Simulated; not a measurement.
**KIrO3: reading a single point**

```
CELL_PARAMETERS angstrom
4.11066 0.00000 0.00000
0.00000 4.11066 0.00000
0.00000 0.00000 4.11066
ATOMIC_POSITIONS crystal
Ir 0.00000 0.00000 0.00000
K 0.50000 0.50000 0.50000
O 0.50000 0.00000 0.00000
O 0.00000 0.50000 0.00000
O 0.00000 0.00000 0.50000
```

The numbers come from plane-wave PAW DFT: r2SCAN, with U = 2.58 eV and J = 0.94 eV on Ir d (all-electron-ortho-atomic projectors), no spin polarisation, 500 eV, 8×8×8 Γ-centred k points, fermi-dirac occupations (width 0.0265 eV). Nothing was relaxed.

Charges: Bader charges in e: K +0.87, Ir +1.93, O -0.93. In the mean Ir gives up most and O takes most.
At the Fermi level: It is a metal, with about 5.8 states/eV a cell as the mean within 0.25 eV of the Fermi level, mostly O p (59 %) and Ir d (39 %).
Contacts: Ir–O at 2.06 Å: least valence density 0.72 e/Å³ and ELF 0.21 there. K–O at 2.91 Å: least valence density 0.08 e/Å³ and ELF 0.02 there. These are pseudo-fields; inside the PAW spheres they differ from the all-electron ones.
Stress: The pressure is -20.3 GPa (compression positive), so with the atoms held at these fractions the cell would first shrink.

Origin: a known structure type with other elements, at an estimated volume, so it need not be a known compound. Caveats: many states at the Fermi level without spin polarisation, so a magnetic state may lie lower; a Hubbard term without moments, so a magnetic state may lie lower; atoms or cell far from equilibrium.

The run behind this (5 atoms in its input) took 48 s on one thread (processor not recorded). The program was a development build.
